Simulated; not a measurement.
This run works on a generated trial structure, not on a known crystal.

Input and command of a plane-wave DFT calculation:

```yaml
crystal:
  lattice:
    - [4.86939913, 0.0, 0.0]
    - [0.0, 4.86939913, 0.0]
    - [0.0, 0.0, 3.83141158]
  atoms:
    - { symbol: Ca, position: [0.0, 0.5, 0.5] }
    - { symbol: Ca, position: [0.5, 0.0, 0.5] }
    - { symbol: Ti, position: [0.5, 0.5, 0.5], spin: 1.0 }
    - { symbol: "N", position: [0.0, 0.0, 0.69170806] }
    - { symbol: "N", position: [0.0, 0.0, 0.30829194] }
basis:
  ecutwfc: 420
kpoints:
  mp_grid: { grid: [3, 3, 3] }
hamiltonian:
  xc: pbe
scf:
  occupations: { method: gaussian, width: 0.15 }
  lower_state_search: "off"
output:
  forces: true
  stress: true
  eigenvalues: true
  populations: true
magnetization:
  spin_polarized: true
relax:
  adjacent_minimum: "off"
  f_tol: 0.08
  max_steps: 16
  cell: { stress_tol: 0.8 }
```

```bash
dft run input.yaml --threads 1 --pin off --max-ram 2560MiB --backend cpu --events-out ev --progress --plain --runs-dir out
```

Processor: AMD EPYC (Zen 3), 1 thread, on a host shared with other jobs.

Q: How long does it run, and how much memory does it take?

A: About 110 s, peak memory 0.42 GiB. It solves 27 bands at 6 k points (after reduction by symmetry) with about 2553 plane waves (on the last cell), in 155 SCF iterations over 13 ionic steps.
